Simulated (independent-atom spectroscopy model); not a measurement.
Photoelectron survey of YB₆

Material: YB₆, density 3.67 g/cm³ (from a cell in the Crystallography Open Database). Simulated survey. Each area is atoms × Dirac-Hartree-Slater cross section × dipole angular factor (unpolarised light) × TPP-2M mean free path, with flat transmission and tabulated elemental binding energies, so there are no chemical shifts. The TPP-2M gap parameter is set to 0, which shortens the paths if the solid is an insulator. At this photon energy non-dipole terms are ignored and TPP-2M is extrapolated. Listed are full shells bound by more than 14 eV, with kinetic energy above 150 eV and area above 1 % of the strongest (a doublet is listed only if both partners pass the cuts on binding and kinetic energy, and then whole if its stronger partner passes 1 %); Auger lines and the 2s levels of N, O and F are left out, and shallow levels are bands in real solids.

Conditions: photon energy 2984.3 eV, 60° between source and analyser.

```
binding energy (eV)  assignment  relative intensity
               23.1     Y 4p3/2                 3.8
               24.4     Y 4p1/2                 2.1
               43.8        Y 4s                 2.9
              155.8     Y 3d5/2                10.0
              157.7     Y 3d3/2                 7.0
              188.0        B 1s                11.0
              298.8     Y 3p3/2                28.6
              310.6     Y 3p1/2                15.2
              392.0        Y 3s                16.6
             2080.0     Y 2p3/2               100.0
             2156.0     Y 2p1/2                49.8
             2373.0        Y 2s                27.3
```

**Question.** How do the shares of the listed intensity compare with the atomic fractions?

**Answer.** Y: 96.0 % of the intensity, 14.3 % of the atoms; B: 4.0 % of the intensity, 85.7 % of the atoms. Subshell cross sections and mean free paths differ from peak to peak.
